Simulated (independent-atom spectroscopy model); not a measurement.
## X-ray fluorescence of K₂CrH₂F₈

Material: K₂CrH₂F₈, density 2.588 g/cm³ (from a DFT-relaxed cell). Calculated with the Sherman equation for a thick sample under monochromatic light: primary fluorescence only, ideal detector. Only a fixed set of main lines is modelled (Kα, Kβ; from Sc Lℓ, Lη, Lα, Lβ1-4,6,15, Lγ1-3; from Gd Mα and Mβ, which are rough), and Siegbahn partners within 80 eV are merged at their weighted mean. Lines under 1 keV or 0.3 % are left out.

Conditions: 15 keV photons, incidence 90°, take-off 30° from the surface.

```tsv
energy (keV)	assignment	relative intensity	depth (μm)
3.313	K Kα1,2	30.2	8.4
3.590	K Kβ1,3	4.3	10
5.412	Cr Kα1,2	100.0	12
5.947	Cr Kβ1,3	16.4	15
```

The depth is the 1/e sampling depth of each line in this geometry.

No peak is listed for H, F: its lines are not excited, lie outside the range or fall under the cut.
